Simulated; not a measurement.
input.yaml

```yaml
crystal:
  lattice:
    - [0.0, 3.1982930816, 3.1982930816]
    - [3.1982930816, 0.0, 3.1982930816]
    - [3.1982930816, 3.1982930816, 0.0]
  atoms:
    - { symbol: Sb, position: [0.5, 0.5, 0.5] }
    - { symbol: Pb, position: [0.0, 0.0, 0.0] }
basis:
  ecutwfc: 420
kpoints:
  mp_grid: { grid: [12, 12, 12] }
hamiltonian:
  xc: pbesol
scf:
  occupations: { method: gaussian, width: 0.1 }
output:
  forces: true
  stress: true
  eigenvalues: true
  populations: true
```

Launched with
```bash
dft run input.yaml --threads 1 --pin off --max-ram 1331MiB --backend cpu --events-out ev --progress --plain --runs-dir out
```

Theory: DFT PBEsol, scalar-relativistic, plane waves, PAW.

From the run's log, abridged:

```
Pseudopotentials: kind: paw
Pseudopotential: Sb, paw, valence charge 15, recommended cutoff 420 eV (normal)
Pseudopotential: Pb, paw, valence charge 14, recommended cutoff 420 eV (normal)
Functional definition: PBEsol
Crystal: 2 atoms, lattice volume = 65.431 Å³
Basis set: ecut = 420 eV, 1243 PW (Γ), exchange–correlation on 64×64×64 points (8 copies of the dense FFT grid, shifted against one another)
Bands: 19, of which v1, the nominal top of the filled ones, is band 15 counted from 1 (14 counted from 0)
Symmetry: 48 space group operations
Space group: Fm-3m (ITA 225), of the structure as read, at distance tolerance 4.0e-5 Å
k-points: 72 of 1728
Initial density: superposition of atomic densities (neutral atoms: chi_scale 0, normalization atom), corrected by the library's trained network
Initial wavefunctions: pseudopotential atomic-orbital guess
Functional: x = pbesol(κ = 0.804, μ = 0.12345679), c = pbesol(β = 0.046)
SCF iter   1: F=—  HF=-18162.831254 eV  |F-HF|=—  |Δ(HF+E_count)|=         —  Δρ=2.62e-3  dr2=5.02e-3  ethr=1.77e-3  ⟨swp⟩=6.2  Hψ=6932  notcnv=0
SCF iter   2: F=—  HF=-18162.827785 eV  |F-HF|=—  |Δ(HF+E_count)|=   3.47e-3  Δρ=1.61e-3  dr2=2.29e-3  ethr=1.73e-5  ⟨swp⟩=2.3  Hψ=2413  notcnv=0
SCF iter   3: F=—  HF=-18162.827203 eV  |F-HF|=—  |Δ(HF+E_count)|=   5.82e-4  Δρ=5.35e-4  dr2=1.38e-4  ethr=7.90e-6  ⟨swp⟩=2.7  Hψ=2385  notcnv=0
SCF iter   4: F=—  HF=-18162.827228 eV  |F-HF|=—  |Δ(HF+E_count)|=   2.53e-5  Δρ=4.25e-4  dr2=1.29e-4  ethr=4.76e-7  ⟨swp⟩=2.0  Hψ=2403  notcnv=0
SCF iter   5: F=—  HF=-18162.827179 eV  |F-HF|=—  |Δ(HF+E_count)|=   4.93e-5  Δρ=1.65e-4  dr2=2.13e-5  ethr=4.45e-7  ⟨swp⟩=2.6  Hψ=2455  notcnv=0
SCF iter   6: F=—  HF=-18162.827176 eV  |F-HF|=—  |Δ(HF+E_count)|=   2.67e-6  Δρ=4.23e-5  dr2=1.30e-6  ethr=7.33e-8  ⟨swp⟩=2.6  Hψ=2289  notcnv=0
SCF iter   7: F=-18162.827176 eV  HF=-18162.827176 eV  |F-HF|=6.62e-10  |Δ(HF+E_count)|=   4.59e-7  Δρ=2.82e-6  dr2=6.24e-9  ethr=3.45e-10  ⟨swp⟩=5.1  Hψ=7632  notcnv=0
SCF 1 converged in 7 iterations: F = -18162.827176 eV  dr2 = 6.24e-9
SCF converged after 7 iterations
Free energy (F): -18162.827176 eV
Harris-Foulkes:  -18162.827176 eV  (|F-HF|=6.62e-10)
Internal energy: -18162.818850 eV  (E = F + TS)
E sigma→0 (E₀):  -18162.823013 eV
Entropy (-TS):   -0.008326 eV (-4.163 meV/atom)
Fermi energy:    8.788871 eV
--- Per-component energies (eV) ---
  E_band       = -239.681791
  E_kinetic    = 495.329607
  E_local      = -2758.212494  (includes V_loc(G=0)·N_el)
  E_nonlocal   = 715.892420
  E_hartree    = 1183.061754
  E_xc         = -355.337815
  E_vxc        = -227.932454  (∫ρ·V_xc dr)
  E_paw        = -14756.174703  (= ΣΔE_a)
  E_vpaw       = -830.886391  (= ΣTr[D̂ρ^β])
  E_aug_tail   = 0.000047  (compensation charges beyond the density's cutoff)
  E_ewald      = -2687.771640
  E_core_change = 0.393974  (= ΣΔE_core)
  E_smearing   = -0.008326  (= −TS)
--- Forces (eV/Å), atoms counted from 1 ---
  atom   1  Sb     0.00000000     0.00000000     0.00000000
  atom   2  Pb     0.00000000     0.00000000     0.00000000
--- Stress (GPa, compression-positive) ---
       -2.786125       0.000000       0.000000
        0.000000      -2.786125       0.000000
        0.000000       0.000000      -2.786125
  P = ⅓ Tr σ = -2.7861 GPa (-27.861 kbar)
--- Band table (eV; the first three rows and the last of 72) ---
  k-point 0: bands = ["-19.7782", "-19.7782", "-19.7689", "-19.7689", "-19.7689", "-7.8548", "-7.8548", "-7.8369", "-7.8369", "-7.8369", "-2.5927", "4.5043", "8.1937", "8.1937", "8.1937", "13.2334", "13.2334", "13.2334", "14.6336"]
  k-point 1: bands = ["-19.7781", "-19.7781", "-19.7688", "-19.7688", "-19.7688", "-7.8559", "-7.8559", "-7.8368", "-7.8359", "-7.8359", "-2.5210", "4.2182", "8.2126", "8.2126", "8.3484", "12.8453", "12.9125", "12.9125", "14.4227"]
  k-point 2: bands = ["-19.7779", "-19.7779", "-19.7687", "-19.7685", "-19.7685", "-7.8594", "-7.8594", "-7.8364", "-7.8328", "-7.8328", "-2.3068", "3.5142", "8.2740", "8.2740", "8.6644", "12.0903", "12.2223", "12.2223", "14.3749"]
  k-point 71: bands = ["-19.7787", "-19.7767", "-19.7677", "-19.7677", "-19.7656", "-7.9001", "-7.8597", "-7.8289", "-7.8289", "-7.8071", "0.3366", "0.7630", "5.2013", "5.2013", "9.4579", "10.6597", "14.5156", "14.5156", "16.1909"]
--- Löwdin populations: 2 sites ---
  site symbol q [e]
     0     Sb     14.9737
     1     Pb     13.9695
  spilling = 0.001958 (of n_electrons = 29.000000)
```

The calculation finished and met its thresholds.

Spin–orbit coupling is left out, which can shift energies with elements as heavy as these.

Time and hardware: the PBEsol single point behind this (2 atoms in its input) needed 13 s of wall time on one thread (processor not recorded). The program was a development build.
